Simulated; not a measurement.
A starting guess for B:

```
CELL_PARAMETERS angstrom
      4.13844     0.00000     0.00000
      0.00000     4.13844     0.00000
      0.00000     0.00000     4.13844
ATOMIC_POSITIONS crystal
  B  0.20168 0.50000 0.50000
  B  0.79832 0.50000 0.50000
  B  0.50000 0.20168 0.50000
  B  0.50000 0.79832 0.50000
  B  0.50000 0.50000 0.20168
  B  0.50000 0.50000 0.79832
```

What pressure and largest force component does DFT-PBE with PAW potentials find here?

2.9 GPa and 1.67 eV/Å.

Cell and atoms are relaxed under the start's symmetry. What changes?

The volume grows by 1.3 % and the energy changes by -23 meV/atom; space group Pm-3m. Structure at the end of this first relaxation, on a coarse k-mesh:
```
CELL_PARAMETERS angstrom
      4.15622     0.00000     0.00000
      0.00000     4.15622     0.00000
      0.00000     0.00000     4.15622
ATOMIC_POSITIONS crystal
  B  0.19549 0.50000 0.50000
  B  0.80451 0.50000 0.50000
  B  0.50000 0.19549 0.50000
  B  0.50000 0.80451 0.50000
  B  0.50000 0.50000 0.19549
  B  0.50000 0.50000 0.80451
```

The start of the workflow was typed in or built on a structure type; neither database checked (COD, Materials Project) lists it. It is not the phase usual at ambient conditions (space group No. 166). The PBE relaxation kept the symmetry of its start; its stability against distortions is not shown here.

Potentials: the later of the program's two PAW sets.
